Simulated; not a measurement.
A: SnS$_{2}$ (CdI2 type), a = b = 3.661 Å, c = 5.965 Å, α = β = 90.00°, γ = 120.00°
B: C (graphite type, space group P6_3/mmc), a = 2.4554 Å, b = 2.4554 Å, c = 6.6707 Å, α = 90.00°, β = 90.00°, γ = 120.00°
C: Bi$_{2}$Se$_{3}$ (Bi2Te3 type, space group R-3m), a = b = 4.1446 Å, c = 29.2658 Å, α = β = 90.00°, γ = 120.00°

Scan: energy against volume (even scaling of the relaxed cell, symmetry kept). All come from one method, each on a k mesh of its own. All were relaxed with their symmetry unable to fall. Spin-orbit coupling is left out.

Task: Order them by bulk modulus at fixed cell shape (fitted) (lowest first) at the level r2SCAN+rVV10 (plane waves to 500 eV, PAW, scalar-relativistic).

Result: C (37.1 GPa), A (46.2 GPa), B (291 GPa)

(A scan under strain: stresses follow from slopes of the energy per volume, elastic moduli from its curvatures.)
